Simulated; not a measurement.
Method: PBEsol, scalar-relativistic; collinear spin; PAW, 420 eV, Γ-centred 8×8×8 mesh, 0.05 eV Gaussian smearing. The datasets are the program's generated set soft_2.

A compound XTe has these computed properties.

| Property | Result |
| --- | --- |
| Space group | F-43m (No. 216) |
| Conventional cell | a = 6.867 Å, b = 6.867 Å, c = 6.867 Å, α = 90.00°, β = 90.00°, γ = 90.00° |
| Volume | 40.47 Å³/atom |
| Band gap | zero (metallic) |
| Density of states at the Fermi level | about 7 states/(eV·atom) |
| Magnetic state | ferromagnetic (the only order tried) |
| Site spin moments | X 1.40 μB |
| Spin moment of the cell | 2.13 μB |
| f electrons (orthogonalised atomic orbitals) | X 1.85 |
| Formation energy from the elements (0 K, uncorrected) | 0.51 eV/atom (unstable against the elements) |

Sites: X on 4a, Te on 4d.

Q: Which element is X?
A. Ra
B. Pa
C. Th
D. Ac

A: B. X is Pa, so the compound is PaTe.

This is a trial structure: such lanthanide and actinide compounds mostly take the rock-salt structure.

Spin–orbit coupling, which matters for such heavy elements, is left out. The run wasn't fully tested for a lower electronic state. Site moments are of spin, integrated over atomic spheres. No antiparallel order was tried.

Cost: 5 of the runs behind this (inputs of 2 atoms) took 5.4 to 29 s of wall time each (median 6.5 s), on 4 threads of Arm Neoverse V2. Launch command: `dft run input.yaml --threads 4 --pin off --max-ram 4096MiB --backend cpu --events-out ev --progress --plain --runs-dir out`. The hosts were shared, so the times are rough. The program was a development build.
